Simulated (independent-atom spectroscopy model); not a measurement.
Simulated: angle-resolved photoelectron peak ratio of a uniform film on a substrate, with effective attenuation lengths from TPP-2M inelastic mean free paths (nominal band gaps) corrected for elastic scattering by the single-scattering albedo, Dirac-Hartree-Slater cross sections, magic-angle geometry in the dipole approximation. Angles are from the surface normal. Film Al (2.62 g/cm³) on MgO (3.58 g/cm³), photon energy 1486.7 eV, peaks Al 2s (film) and Mg 1s (substrate).

Attenuation lengths: 2.79 nm for the film peak in the film, 0.550 nm for the substrate peak in the film and 0.545 nm in the substrate.

Task: The model is R = R∞·[1 − exp(−d/(L_f cos θ))]/exp(−d/(L_s cos θ)), with L_f and L_s the lengths of the film and substrate peaks in the film, and R∞ = 0.3692 the ratio of the two bulk signals. How thick is the film?

| emission angle (°) | film/substrate ratio |
| --- | --- |
| 0 | 7.18 |
| 10 | 7.68 |
| 20 | 9.46 |
| 30 | 13.9 |
| 40 | 25.9 |
| 45 | 40.4 |
| 50 | 71.3 |
| 55 | 150 |

Result: d = 2.0 nm. At normal emission 1 − exp(−d/L_f) = 0.512 and exp(−d/L_s) = 0.0263, which gives R ≈ 7.18.
